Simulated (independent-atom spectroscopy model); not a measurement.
**CaMg₂: microprobe k-ratios**

Material: CaMg₂, density 1.709 g/cm³ (from a cell in the Crystallography Open Database). Simulated microprobe data: single-scattering Monte Carlo (8000 tracks, Dirac elastic cross sections, Joy-Luo stopping), k-ratios against notional pure-element standards, absorption on the way out, no fluorescence or Coster-Kronig feeding. H to Be give no line.

Input settings:

```yaml
task: "epma"
elements: ["Ca", "Mg"]
counts: [1, 2]
density: 1.709   # g/cm^3
beam_energy: 15.0   # keV
take_off_angle: 40   # deg
```

Beam 15 keV at normal incidence, take-off angle 40°.

```tsv
line	mass share (%)	k-ratio	k / mass fraction	escaping fraction	mean depth (nm)
Ca Kα	45.2	0.424	0.94	0.94	910
Mg Kα	54.8	0.435	0.79	0.67	1100
```

Run: 0.85 s of CPU time on 1 thread of Intel(R) Xeon(R) Processor @ 2.60GHz (shared host), peak memory 0.87 GiB. The time includes the standards where they had not yet been cached.
